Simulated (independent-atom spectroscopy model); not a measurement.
## X-ray reflectivity of ZnSe / SrTiO₃

Simulated: specular X-ray reflectivity by Parratt recursion with Névot-Croce roughness and Henke factors; no beam divergence or background; θ is the grazing angle of incidence, not 2θ. Photon energy 10000 eV; layers from the top.

```
 layer  density (g/cm³)  thickness (nm)  roughness of its top (nm)
  ZnSe             5.16            5.74                       0.25
SrTiO₃             5.12       substrate                       0.52
```

(θ (°), log₁₀ R): (0.100, -0.03), (0.150, -0.05), (0.200, -0.08), (0.250, -0.26), (0.300, -1.27), (0.350, -1.71), (0.400, -1.99), (0.450, -2.18), (0.500, -2.35), (0.550, -2.50), (0.600, -2.66), (0.650, -2.82), (0.700, -2.98), (0.750, -3.15), (0.800, -3.32), (0.850, -3.47), (0.900, -3.59), (0.950, -3.69), (1.000, -3.76), (1.050, -3.83), (1.100, -3.89), (1.150, -3.96), (1.200, -4.03), (1.250, -4.12), (1.300, -4.22), (1.350, -4.32), (1.400, -4.42), (1.450, -4.51), (1.500, -4.59), (1.550, -4.66), (1.600, -4.71), (1.650, -4.76), (1.700, -4.81), (1.750, -4.87), (1.800, -4.92), (1.850, -4.99), (1.900, -5.06), (1.950, -5.13), (2.000, -5.21), (2.050, -5.28), (2.100, -5.34), (2.150, -5.40), (2.200, -5.45), (2.250, -5.50), (2.300, -5.55), (2.350, -5.60), (2.400, -5.66), (2.450, -5.71), (2.500, -5.77), (2.550, -5.83), (2.600, -5.90), (2.650, -5.96), (2.700, -6.01), (2.750, -6.07), (2.800, -6.12), (2.850, -6.17), (2.900, -6.23), (2.950, -6.28), (3.000, -6.33), (3.050, -6.38)

The reflectivity stays below one half from 0.3° on. Away from its ends the grid shows no minima deeper than 0.02 in log₁₀ R, and log₁₀ R is -6.4 at 3.05°.
